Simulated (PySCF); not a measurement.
A molecule has these computed properties:

| Item | Value |
|---|---|
| mean static polarisability (HF/def2-TZVPD, PySCF; gas phase, geometry PBE0-D3(BJ)/def2-TZVPD) | 62.4 bohr³ |
| dipole moment (PBE/def2-TZVPD, PySCF; gas phase, geometry B3LYP-D3(BJ)/def2-TZVPD) | 11.43 D |
| mean static polarisability (PBE/def2-TZVPD, PySCF; gas phase, geometry B3LYP-D3(BJ)/def2-TZVPD) | 83.0 bohr³ |
| highest occupied level (HF/def2-TZVPD, PySCF; gas phase, geometry PBE0-D3(BJ)/def2-TZVPD) | -7.65 eV |
| dipole moment (HF/def2-TZVPD, PySCF; gas phase, geometry PBE0-D3(BJ)/def2-TZVPD) | 12.40 D |
| highest occupied level (ωB97X/def2-TZVPD, PySCF; gas phase, geometry B3LYP-D3(BJ)/def2-TZVPD) | -7.44 eV |
| mean static polarisability (M06-2X/def2-TZVPD, PySCF; gas phase, geometry B3LYP-D3(BJ)/def2-TZVPD) | 68.0 bohr³ |
| orbital gap (M06-2X/def2-TZVPD, PySCF; gas phase, geometry B3LYP-D3(BJ)/def2-TZVPD) | 4.88 eV |
| dipole moment (M06-2X/def2-TZVPD, PySCF; gas phase, geometry B3LYP-D3(BJ)/def2-TZVPD) | 12.05 D |

Which substance is it?
(A) CdI2 (SMILES [I][Cd][I])
(B) IRb (SMILES [Rb][I])
(C) FRb (SMILES [F][Rb])
(D) IZn (SMILES [Zn][I], multiplicity 2)

B, IRb (SMILES [Rb][I]). The others differ: IZn (SMILES [Zn][I], multiplicity 2) has dipole moment 2.17 D (PBE/def2-TZVPD, PySCF; gas phase, geometry B3LYP-D3(BJ)/def2-TZVP) and dipole moment 2.54 D (M06-2X/def2-TZVPD, PySCF; gas phase, geometry B3LYP-D3(BJ)/def2-TZVP); FRb (SMILES [F][Rb]) has mean static polarisability 16.5 bohr³ (HF/def2-TZVPD, PySCF; gas phase, geometry B3LYP-D3(BJ)/def2-TZVPD) and highest occupied level -10.97 eV (HF/def2-TZVPD, PySCF; gas phase, geometry B3LYP-D3(BJ)/def2-TZVPD); CdI2 (SMILES [I][Cd][I]) has dipole moment 0.00 D (HF/def2-TZVPD, PySCF; gas phase, geometry r2SCAN-D4/def2-SVP) and dipole moment 0.00 D (PBE/def2-TZVPD, PySCF; gas phase, geometry r2SCAN-D4/def2-SVP).
